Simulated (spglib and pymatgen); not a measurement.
## V$_{2}$AsC: a form to analyse

A powder of V2AsC is hexagonal.

Simulated powder pattern, Cu Kα1, λ = 1.54056 Å (kinematic, ideal powder, no thermal factors, no anomalous dispersion; the 18 strongest lines at most, above 1 %, up to 2θ = 90°):

```json
[
 {"2θ (°)": "15.74", "I/Imax (%)": "4.1"},
 {"2θ (°)": "33.19", "I/Imax (%)": "24"},
 {"2θ (°)": "34.16", "I/Imax (%)": "2.8"},
 {"2θ (°)": "36.93", "I/Imax (%)": "4.9"},
 {"2θ (°)": "41.19", "I/Imax (%)": "100"},
 {"2θ (°)": "48.50", "I/Imax (%)": "12"},
 {"2θ (°)": "52.95", "I/Imax (%)": "4.4"},
 {"2θ (°)": "59.30", "I/Imax (%)": "24"},
 {"2θ (°)": "60.04", "I/Imax (%)": "12"},
 {"2θ (°)": "61.76", "I/Imax (%)": "1.3"},
 {"2θ (°)": "66.42", "I/Imax (%)": "1.0"},
 {"2θ (°)": "69.67", "I/Imax (%)": "2.7"},
 {"2θ (°)": "74.75", "I/Imax (%)": "15"},
 {"2θ (°)": "80.03", "I/Imax (%)": "15"},
 {"2θ (°)": "83.50", "I/Imax (%)": "1.2"},
 {"2θ (°)": "85.55", "I/Imax (%)": "9.5"},
 {"2θ (°)": "89.43", "I/Imax (%)": "3.7"}
]
```

What lattice and cell parameters give these lines?

Centring P, a = b = 3.114 Å, c = 11.252 Å, α = β = 90.00°, γ = 120.00°. Lines: 15.74° (0002), 33.19° (1 0 -1 0), 34.16° (1 0 -1 1), 36.93° (1 0 -1 2), 41.19° (1 0 -1 3), 48.50° (0006), 52.95° (1 0 -1 5), 59.30° (1 1 -2 0), 60.04° (1 0 -1 6), 61.76° (1 1 -2 2), 66.42° (0008), 69.67° (2 0 -2 0), 74.75° (2 0 -2 3), 80.03° (1 1 -2 6), 83.50° (2 0 -2 5), 85.55° (1 0 -1 9), 89.43° (2 0 -2 6). The structure behind the pattern has space group P6₃/mmc (No. 194); the lines alone need not fix it.

Coordinates from mp-10046 of the Materials Project (computed, not measured). Analysis: spglib and pymatgen, 0.01 Å.
